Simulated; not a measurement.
With DFT-PBEsol with PAW potentials, Si in the hexagonal phase (P6_3/mmc; Si on 4f, Si on 4e) relaxes to a = 3.833 Å, c = 12.589 Å. Si on 4f has 4 nearest neighbours from 2.35 Å (tetrahedral); Si on 4e has 4 nearest neighbours from 2.35 Å (tetrahedral).

It is gapped at this level: 0.44 eV (indirect). The valence maximum lies at Γ and the conduction minimum on the Γ–M line, 92 % of the way from Γ (6 equivalent valleys). The screened hybrid HSE06 puts the gap at 1.12 eV. Electrons at the band edge weigh 0.12, 1.3, 1.6 mₑ (principal values).

An equation-of-state fit gives a bulk modulus of 93.6 GPa. The relaxed-ion elastic constants in GPa are C11 = 183, C12 = 55.6, C13 = 41.6, C33 = 201, C44 = 50.6. The elastic constants imply a Debye temperature near 620 K. Perturbation theory gives ε∞ = 13.3 (xx = yy), 14.1 (zz).

The start of the workflow was typed in or built on a structure type; the Crystallography Open Database copy checked does not list it. It is not the phase usual at ambient conditions (space group No. 227). The PBEsol relaxation kept the symmetry of its start; whether a distortion lowers the energy is not shown.

Potentials: the later of the program's two PAW sets.
